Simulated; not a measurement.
Ga2O3:
```
CELL_PARAMETERS angstrom
      1.48949     0.85996     6.90393
     -1.48949     0.85996     6.90393
      0.00000    -1.71991     6.90393
ATOMIC_POSITIONS crystal
  Ga 0.40062 0.40062 0.40062
  Ga 0.59938 0.59938 0.59938
  O  0.00000 0.00000 0.00000
  O  0.23122 0.23122 0.23122
  O  0.76878 0.76878 0.76878
```

Relaxed with r²SCAN+D4. Special points in fractions of this cell's reciprocal vectors: Γ (0.000, 0.000, 0.000); T (0.500, 0.500, 0.500); H2 (0.823, 0.177, 0.500); H0 (0.500, -0.177, 0.177); L (0.500, 0.000, 0.000); S0 (0.339, -0.339, 0.000); S2 (0.661, 0.000, 0.339); F (0.500, 0.000, 0.500).

### Question
List the band energies nearest the valence-band maximum at these points for plane-wave PAW r²SCAN+D4.

### Answer
In eV from the valence-band maximum; about four levels below and three above (degenerate sets whole), none deeper than 8.9 eV; … stands for higher levels left out; points with the same levels are listed once.

| k | below | above |
|---|---|---|
| Γ | -1.01 -1.01 -0.86 -0.86 0.00 | 3.23 6.54 7.30 |
| T | -0.97 -0.97 -0.89 -0.89 | 4.16 5.70 7.53 |
| H2 | -3.49 -1.19 -0.91 -0.68 | 7.60 7.93 … |
| L | -1.99 -1.79 -0.69 -0.33 | 5.32 8.61 8.79 |
| S0 | -3.53 -1.11 -0.97 -0.69 | 7.65 7.87 11.21 |
| F | -2.14 -2.14 -1.52 -0.75 -0.52 | 5.42 8.37 8.46 |

Space group R-3m. A made-up cell: these elements were put on the sites of a structure type; neither database checked (COD, Materials Project) lists it. It is not the phase usual at ambient conditions (monoclinic β-Ga2O3, space group No. 12). The r²SCAN+D4 relaxation kept the symmetry of its start. At this level the phase is mechanically unstable. Spin–orbit coupling is left out wherever it is not named.

Potentials: the earlier of the program's two PAW sets. The files were generated under PBE; for other functionals the program regenerates the frozen cores, and for LDA and PBEsol the local potential too.
